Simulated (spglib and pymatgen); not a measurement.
```
PbF2
1.0
    0.00000     2.95795     2.95795
    2.95795     0.00000     2.95795
    2.95795     2.95795     0.00000
Pb F
1 2
Direct
  0.00000   0.00000   0.00000
  0.75000   0.75000   0.75000
  0.25000   0.25000   0.25000
```

**Question.** Compute the reciprocal basis b1, b2, b3 (a_i·b_j = 2π δ_ij).

**Answer.** rows in 1/Å:
```
-1.0621   1.0621   1.0621
 1.0621  -1.0621   1.0621
 1.0621   1.0621  -1.0621
```

Zone volume 4.792 Å⁻³.

**Question.** How many irreducible k-points remain of a Γ-centred 7×7×7 mesh, with time reversal?

**Answer.** 20 of 343.

**Question.** Which high-symmetry points and path would a band plot use?

**Answer.** Several could match; the one computed here: the path of Hinuma et al. (seekpath, lattice type cF2): Γ–X, X–U, K–Γ, Γ–L, L–W, W–X.

| point | k1 | k2 | k3 |
|---|---|---|---|
| Γ | 0.0000 | 0.0000 | 0.0000 |
| X | 0.5000 | 0.0000 | 0.5000 |
| U | 0.6250 | 0.2500 | 0.6250 |
| K | 0.3750 | 0.3750 | 0.7500 |
| L | 0.5000 | 0.5000 | 0.5000 |
| W | 0.5000 | 0.2500 | 0.7500 |

The structure is the DFT-relaxed one (GGA, GGA+U or r2SCAN) of Materials Project entry mp-315. Analysis: spglib and pymatgen, 0.01 Å.
